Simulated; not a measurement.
Consider the following.

Zr:
```
CELL_PARAMETERS angstrom
     -1.79085     1.79085     1.79085
      1.79085    -1.79085     1.79085
      1.79085     1.79085    -1.79085
ATOMIC_POSITIONS crystal
  Zr 0.00000 0.00000 0.00000
```

This is the r²SCAN-relaxed structure.

Question: All from the unnamed program at the r²SCAN level (PAW), unless another level is named. Estimate the bulk modulus (Birch–Murnaghan fit).

Answer: 88.4 GPa.

Question: Predict the elastic constants (relaxed ions, GPa).

Answer: C11 = 74.0, C12 = 94.2, C44 = 32.5.

Space group Im-3m (bcc (W type)). This is a known high-temperature phase of the composition, computed here at zero pressure and temperature. Symmetry was held in the r²SCAN relaxation. At this level the phase is mechanically unstable. The run is not spin-polarised. As this level gives no gap, shear constants depend on the k-mesh and smearing (Fermi–Dirac, 0.1 eV here).

Potentials: the earlier of the program's two PAW sets.
